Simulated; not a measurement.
How far is this La₂SiF₂ from the hull?

Level of theory: DFT PBE, scalar-relativistic, plane waves, PAW. All cells share a 420 eV cutoff and Γ-centred k meshes spaced at most about 0.3 Å⁻¹ (about 0.25 or finer for metals, 2π included). No spin polarisation.

Formation energies are uncorrected and refer to the elements' standard structures at the same level (F₂ as a molecule).

All energies are static (0 K, no zero-point motion).

The competitors are the elements and 7 reference phases of this chemical system (from databases or known types: La5Si3, La5Si4, LaF2, LaF3, LaSi, LaSi2, SiF4), relaxed at the same level; other known phases may be missing.

The candidate was reached from: CeMg2Si2 type (P4/mmm).

```xyz
5
Lattice="3.7981 0.0000 0.0000 0.0000 3.7981 0.0000 0.0000 0.0000 7.0340" Properties=species:S:1:pos:R:3 pbc="T T T"
La    1.8991    1.8991    1.7642
La    1.8991    1.8991    5.2698
Si    0.0000    0.0000    0.0000
F     0.0000    1.8991    3.5170
F     1.8991    0.0000    3.5170
```

Question: Into what would it decompose?

Answer: Its formation energy is -2.352 eV/atom. The lowest competing mixture at this composition is this:

```json
{"phase": "LaF3", "space group": "P-3c1 (No. 165)", "source": "Materials Project", "share of atoms": "0.5333", "ΔE_f (eV/atom)": "-4.139"}
{"phase": "LaSi", "space group": "Cmcm (No. 63)", "source": "Materials Project", "share of atoms": "0.2000", "ΔE_f (eV/atom)": "-0.750"}
{"phase": "La5Si3", "space group": "I4/mcm (No. 140)", "source": "Materials Project", "share of atoms": "0.2667", "ΔE_f (eV/atom)": "-0.602"}
```

The mixture lies at -2.518 eV/atom, and the candidate lies 166 meV/atom above it. The candidate matches no cell in the subsets of the Crystallography Open Database and the Materials Project at hand. It is metastable at best. Whether it is a true minimum wasn't tested by phonons.
